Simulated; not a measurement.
With the unnamed program at the r²SCAN level (PAW), PbS in the NiAs type structure (P6_3/mmc) relaxes to a = 4.123 Å, c = 7.333 Å. Pb has 6 nearest neighbours from 3.00 Å (octahedral); S has 6 nearest neighbours from 3.00 Å (trigonal prismatic). Its formation energy from the elements is -0.60 eV/atom, with no fitted shifts.

It is gapped at this level: 0.24 eV (smallest direct gap 0.24 eV). The valence maximum lies at Γ and the conduction minimum at M (3 equivalent valleys). The screened hybrid HSE06 puts the gap at 0.32 eV. With spin–orbit coupling, r²SCAN leaves only 0.05 eV on a 6 × 6 × 3 k-mesh, so the gap is nearly or fully closed. Electrons at the band edge weigh 0.14, 0.15, 0.79 mₑ (principal values). The hole mass is 0.037, 0.20, 0.20 mₑ (principal values).

An equation-of-state fit gives a bulk modulus of 55.1 GPa. The relaxed-ion elastic constants in GPa are C11 = 77.6, C12 = 38.4, C13 = 42.5, C33 = 115, C44 = 37.4. The elastic constants imply a Debye temperature near 214 K. Bader charges are Pb +1.05, S -1.05 e.

The start of the workflow was typed in or built on a structure type; neither database checked (COD, Materials Project) lists it. It is not the phase usual at ambient conditions (space group No. 225). The r²SCAN relaxation kept the symmetry of its start; its stability against distortions is not shown here. The references are the lowest solids computed at this level, not always the standard phases. Scalar-relativistic: spin–orbit coupling is off unless named, which matters more the heavier the elements.

Potentials: the later of the program's two PAW sets.
